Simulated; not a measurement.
ZnGeP2:
```cif
data_Ge2P4Zn2
_chemical_formula_sum 'Zn2 Ge2 P4'
_space_group_name_H-M_alt 'P 1'
_space_group_IT_number 1
_cell_length_a 6.60444
_cell_length_b 6.60444
_cell_length_c 6.60444
_cell_angle_alpha 131.294
_cell_angle_beta 131.294
_cell_angle_gamma 71.347
loop_
_space_group_symop_operation_xyz
  'x, y, z'
loop_
_atom_site_label
_atom_site_type_symbol
_atom_site_fract_x
_atom_site_fract_y
_atom_site_fract_z
_atom_site_occupancy
Zn1 Zn 0.75000 0.25000 0.50000 1
Zn2 Zn 0.00000 0.00000 0.00000 1
Ge1 Ge 0.25000 0.75000 0.50000 1
Ge2 Ge 0.50000 0.50000 0.00000 1
P1 P 0.12920 0.62500 0.00420 1
P2 P 0.37500 0.37920 0.50420 1
P3 P 0.62080 0.12500 0.99580 1
P4 P 0.87500 0.87080 0.49580 1
```

Relaxed with r²SCAN.

Which orbitals make up the states near the band edges at the r²SCAN level (PAW)?

Top 1 eV of the valence band: P 3p 84 %. Bottom 1 eV of the conduction band: P 3p 40 %, Ge 4s 19 %, Ge 4p 16 %, P 3s 8 %, outside the projected shells 14 %. Projections are on Löwdin-orthogonalised atomic valence shells; empty p or d shells of many metals are not among them.

Tabulate the density of states.

States/eV per cell of 8 atoms, in 0.25 eV bins, energy from the valence-band maximum.

| E (eV) | total | P 3p | Zn 3d | Ge 4p |
|---|---|---|---|---|
| -7.85 | 3.06 | 0.74 | 1.26 | 0.13 |
| -7.60 | 4.56 | 0.94 | 2.36 | 0.11 |
| -7.35 | 0.35 | 0.09 | 0.14 | 0.00 |
| -7.10 | 31.95 | 1.89 | 29.43 | 0.33 |
| -6.85 | 34.33 | 0.90 | 32.52 | 0.36 |
| -6.60 | 8.28 | 0.69 | 6.31 | 0.45 |
| -6.35 | 2.84 | 0.55 | 1.36 | 0.25 |
| -6.10 | 1.72 | 0.38 | 0.67 | 0.16 |
| -5.85 | 1.24 | 0.40 | 0.32 | 0.15 |
| -5.60 | 1.55 | 0.82 | 0.13 | 0.24 |
| -5.35 | 2.01 | 1.07 | 0.15 | 0.28 |
| -5.10 | 3.18 | 1.75 | 0.21 | 0.40 |
| -4.85 | 2.28 | 1.23 | 0.16 | 0.35 |
| -4.60 | 2.80 | 1.55 | 0.14 | 0.69 |
| -4.35 | 4.23 | 2.36 | 0.19 | 1.23 |
| -4.10 | 4.64 | 2.64 | 0.19 | 1.29 |
| -3.85 | 4.20 | 2.49 | 0.14 | 1.15 |
| -3.60 | 5.70 | 3.50 | 0.18 | 1.49 |
| -3.35 | 3.75 | 2.33 | 0.13 | 0.89 |
| -3.10 | 3.43 | 2.21 | 0.13 | 0.67 |
| -2.85 | 4.26 | 2.84 | 0.17 | 0.66 |
| -2.60 | 4.59 | 3.24 | 0.17 | 0.62 |
| -2.35 | 4.85 | 3.49 | 0.17 | 0.68 |
| -2.10 | 3.22 | 2.40 | 0.11 | 0.38 |
| -1.85 | 5.13 | 4.05 | 0.18 | 0.37 |
| -1.60 | 4.12 | 3.29 | 0.15 | 0.27 |
| -1.35 | 4.15 | 3.32 | 0.16 | 0.27 |
| -1.10 | 3.28 | 2.69 | 0.13 | 0.18 |
| -0.85 | 4.66 | 3.91 | 0.18 | 0.22 |
| -0.60 | 2.22 | 1.86 | 0.09 | 0.11 |
| -0.35 | 1.14 | 0.96 | 0.05 | 0.06 |
| -0.10 | 0.26 | 0.22 | 0.01 | 0.01 |
| 0.15 | 0.00 | 0.00 | 0.00 | 0.00 |
| 0.40 | 0.00 | 0.00 | 0.00 | 0.00 |
| 0.65 | 0.00 | 0.00 | 0.00 | 0.00 |
| 0.90 | 0.00 | 0.00 | 0.00 | 0.00 |
| 1.15 | 0.00 | 0.00 | 0.00 | 0.00 |
| 1.40 | 0.06 | 0.02 | 0.00 | 0.01 |
| 1.65 | 0.98 | 0.37 | 0.01 | 0.19 |
| 1.90 | 3.23 | 1.24 | 0.02 | 0.53 |
| 2.15 | 5.88 | 2.41 | 0.04 | 0.86 |
| 2.40 | 4.87 | 1.97 | 0.03 | 0.79 |
| 2.65 | 3.42 | 1.13 | 0.01 | 0.83 |
| 2.90 | 3.36 | 0.89 | 0.01 | 1.08 |
| 3.15 | 4.46 | 1.01 | 0.01 | 1.61 |
| 3.40 | 3.91 | 0.78 | 0.01 | 1.39 |
| 3.65 | 3.33 | 0.71 | 0.01 | 1.08 |
| 3.90 | 3.21 | 0.72 | 0.01 | 0.95 |
| 4.15 | 5.83 | 1.47 | 0.01 | 1.83 |
| 4.40 | 5.32 | 1.28 | 0.01 | 1.45 |
| 4.65 | 6.00 | 1.44 | 0.01 | 1.41 |
| 4.90 | 5.42 | 1.32 | 0.01 | 1.18 |
| 5.15 | 3.67 | 0.90 | 0.01 | 0.73 |
| 5.40 | 4.93 | 1.06 | 0.01 | 0.80 |
| 5.65 | 5.19 | 0.99 | 0.01 | 0.72 |
| 5.90 | 4.87 | 0.84 | 0.01 | 0.58 |
| 6.15 | 4.58 | 0.73 | 0.01 | 0.49 |

Space group I-42d (chalcopyrite). The r²SCAN relaxation kept the symmetry of its start. Scalar-relativistic: spin–orbit coupling is off unless named, which matters more the heavier the elements.

Potentials: the later of the program's two PAW sets.
